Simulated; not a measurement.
KTlO$_{2}$:
```
CELL_PARAMETERS angstrom
      1.72453     0.99566     6.10035
     -1.72453     0.99566     6.10035
      0.00000    -1.99131     6.10035
ATOMIC_POSITIONS crystal
  K  0.50000 0.50000 0.50000
  Tl 0.00000 0.00000 0.00000
  O  0.73196 0.73196 0.73196
  O  0.26804 0.26804 0.26804
```

Relaxed with r²SCAN. Special points in fractions of this cell's reciprocal vectors: Γ (0.000, 0.000, 0.000); T (0.500, 0.500, 0.500); H2 (0.816, 0.184, 0.500); H0 (0.500, -0.184, 0.184); L (0.500, 0.000, 0.000); S0 (0.342, -0.342, 0.000); S2 (0.658, 0.000, 0.342); F (0.500, 0.000, 0.500).

Q: List the band energies nearest the valence-band maximum at these points for plane-wave PAW r²SCAN with spin–orbit coupling.

A: In eV from the valence-band maximum; about four levels below and three above (degenerate sets whole), none deeper than 8.9 eV; points with the same levels are listed once.

| k | below | above |
|---|---|---|
| Γ | -0.21 -0.21 -0.11 -0.11 | 1.25 1.25 5.66 5.66 |
| T | -0.09 -0.09 0.00 0.00 | 2.22 2.22 4.87 4.87 |
| H2 | -0.44 -0.44 -0.38 -0.38 | 4.52 4.52 7.55 7.55 |
| L | -0.28 -0.28 -0.06 -0.06 | 4.18 4.18 5.76 5.76 |
| S0 | -0.49 -0.49 -0.36 -0.36 | 4.52 4.52 7.53 7.53 |
| F | -0.58 -0.58 -0.21 -0.21 | 3.97 3.97 6.52 6.52 |

Space group R-3m. The first step of the workflow began from a Materials Project structure, measured or hypothetical; the Crystallography Open Database copy checked does not list it. Whether it is the stable phase at ambient conditions was not checked. Symmetry was held in the r²SCAN relaxation; whether a distortion lowers the energy is not shown.

Potentials: the later of the program's two PAW sets.
